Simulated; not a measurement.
CoIrPt (P3m1), relaxed with r²SCAN (plane waves, PAW): a = b = 2.6931 Å, c = 6.5777 Å, α = β = 90.00°, γ = 120.00°.

| Property | Result |
|---|---|
| ΔH_f (eV/atom) | 0.01 |
| spin order, net moment (μB/atom) | ferromagnetic; net 1.01 |

### Question
The same phase is relaxed and computed with PBE in the same code. What are the cell and these values now?

### Answer
a = b = 2.712 Å, c = 6.551 Å, α = β = 90.00°, γ = 120.00°.

- ΔH_f (eV/atom): 0.02
- spin order, net moment (μB/atom): ferromagnetic; net 0.71

Spin orders computed, not proven ground states: CoIrPt, P3m1 (Co on 1a, Pt on 1b, Ir on 1c) with r²SCAN ferromagnetic; CoIrPt, P3m1 (Co on 1a, Pt on 1b, Ir on 1c) with PBE ferromagnetic. Typed or built starts, not in the databases checked: CoIrPt, P3m1 (Co on 1a, Pt on 1b, Ir on 1c). All cells were relaxed under the symmetry of their starts (and spin orders); stability against distortions was not tested throughout. Spin–orbit coupling is left out wherever it is not named.

Potentials: the later of the program's two PAW sets.

The program is a plane-wave DFT code.

Formation energies count from the lowest solids of the elements computed at the same level, not from gases.
